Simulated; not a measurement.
## Fields on a plane of CaF2 (space group Pmc2_1)

```
CaF2
1.0
    3.39100     0.00000     0.00000
    0.00000     4.04538     0.00000
    0.00000     0.00000     5.77521
Ca F
2 4
Direct
  0.00000   0.14415   0.70220
  0.00000   0.85585   0.20220
  0.50000   0.09140   0.97979
  0.50000   0.90860   0.47979
  0.00000   0.63299   0.85100
  0.00000   0.36701   0.35100
```

The slice is a (001) plane (indices of the conventional cell) through the point (0.000, 0.633, 0.851) (fractional), spanned by u = [100] and v = [010] in vectors of this cell: u (3.39 Å) and v (4.05 Å, at 90° to u). It covers one period; positions are fractions (u, v).

Atoms on it: F at (0.00, 0.00). Other atoms lie within 1 Å of the plane.

Computed with LDA (plane waves to 420 eV, PAW, scalar-relativistic). k mesh 10×8×6. These are valence fields of a PAW run, semicore shells included where kept as valence: close to a nucleus they are smooth pseudo fields. CaF2 was relaxed with its symmetry unable to fall. This structure of CaF2 comes from the Materials Project and wasn't matched to a measured cell, so whether it has been observed is unchecked; the measured ambient cells at hand have space group No. 225.

```
|xxxxxxxx899999999998xxxxxxx|
|xxxxxxx88999999999988xxxxxx|
|xxxxxxx79999999999997xxxxxx|
|xxxxxx7789999999999877xxxxx|
|xxxxxx7888899999988887xxxxx|
|xxxx56778888888888887765xxx|
|xx444567778888888877765444x|
|222345566778888887766554322|
|011223456677777777665432211|
|000012345667777776654321000|
|000000234566777766543200000|
|000000124556666665542100000|
|000000013455555555431000000|
|xx0000012345xxxx5432100000x|
|xxx00000234xxxxxx43200000xx|
|xxx0000023xxxxxxxx3200000xx|
|xx00000123xxxxxxxx32100000x|
|0000000123xxxxxxxx321000000|
|0000000234xxxxxxxx432000000|
|00000013445xxxxxx5443100000|
|000001245556xxxx65554210000|
|000012455667777776655421000|
|112234556777777777765543221|
|223345667788888888776654332|
|xx445667788899998887766544x|
|xxxx56778899999999887765xxx|
|xxxxxx7889999999999887xxxxx|
|xxxxxx7899999999999987xxxxx|
|xxxxxxx79999999999997xxxxxx|
|xxxxxxx88999999999988xxxxxx|
|xxxxxxxx899999999998xxxxxxx|
|xxxxxxxx899999999998xxxxxxx|
```
Scale: ten equal steps from 1.00 (start of '0') to 9.14 (end of '9'), in the order '0123456789'. Values: electrostatic potential energy of an electron, from the cell's mean, in eV. The map has 27 points along u (one character each, u = 0 at the left) and 32 along v (v = 0 in the bottom row). Points within 0.9 Å of a nucleus are blanked (x), as the pseudised field means little there. Values under 1 eV are set to 1. The zero, the cell's mean, hangs on the PAW cores.

```
|xxxx@@@%*=:      :=*%@@@xxx|
|xxx@@@@%*=.      .=*%@@@@xx|
|xx@@@@%#+-.      .-+#%@@@@x|
|@@@@@@#*=:        :=*#@@@@@|
|@@@@%#*=:.        .:=*#%@@@|
|%%%##+=:.          .:=+##%%|
|+++=-:..            ..:-=++|
|:::...                ...::|
|            ....           |
|           .:--:.          |
|:...      :-=++=-:      ...|
|==-:.    .-=****=-.    .:-=|
|**+=:.  .:=*####*=:.  .:=+*|
|%##+:.  .-+#%%%%#+-.  .:+##|
|%%#+-.  .-*%%@@%%*-.  .-+#%|
|%%#+-.  :=#%@@@@%#=:  .-+#%|
|%%#+:.  :+#%@@@@%#+:  .:+#%|
|##*=:  .:+#%@@@@%#+:.  :=*#|
|++=:.   :+#%@@@@%#+:   .:=+|
|-::.    :=*%%%%%%*=:    .::|
|..      .-+##%%##+-.      .|
|        .:=+*##*+=:.       |
|         .:-=++=-:.        |
|::::.     .::--::.     .:::|
|**+=-:.     ....     .:-=+*|
|@%%#*=:.            .:=*#%%|
|@@@@%#+:.          .:+#%@@@|
|@@@@@%#=:.        .:=#%@@@@|
|xx@@@@%*=.        .=*%@@@@x|
|xxx@@@@#+:.      .:+#@@@@xx|
|xxxx@@@%*-.      .-*%@@@xxx|
|xxxx@@@%*=:      :=*%@@@xxx|
```
Scale: ten equal steps from 0.01 (start of ' ') to 0.82 (end of '@'), in the order ' .:-=+*#%@'. Values: electron localisation function (ELF). The map has 27 points along u (one character each, u = 0 at the left) and 32 along v (v = 0 in the bottom row). Points within 0.4 Å of a nucleus are blanked (x), as the pseudised field means little there.
